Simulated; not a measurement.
Crystals of one structure type (rock salt) and one family of elements, relaxed and computed with r²SCAN in a plane-wave PAW code.

| crystal | K_Hill (GPa) | G_Hill (GPa) |
|---|---|---|
| BaTe | 30.6 | 18.0 |
| BaS | 44.5 | 25.9 |
| MgS | 79.9 | 57.5 |
| SrO | 93.6 | 59.9 |
| BeS | 111 | ? |
| CaO | 117 | 82.0 |
| MgO | 167 | 135 |

Fit a straight line to ln G against ln K and predict the withheld value.

Least squares on the 6 shown rows: ln G = 1.18 × ln K + (-1.183), with a scatter of 5 %. For BeS this gives 79.4. The run itself gave 84.2, slightly further off than the scatter.

The rock-salt cell of BeS is hypothetical: the real compound has the zinc-blende structure. All cells were relaxed under the symmetry of their starts (and spin orders); stability against distortions was not tested throughout. Spin–orbit coupling is left out wherever it is not named.

Potentials: the later of the program's two PAW sets.
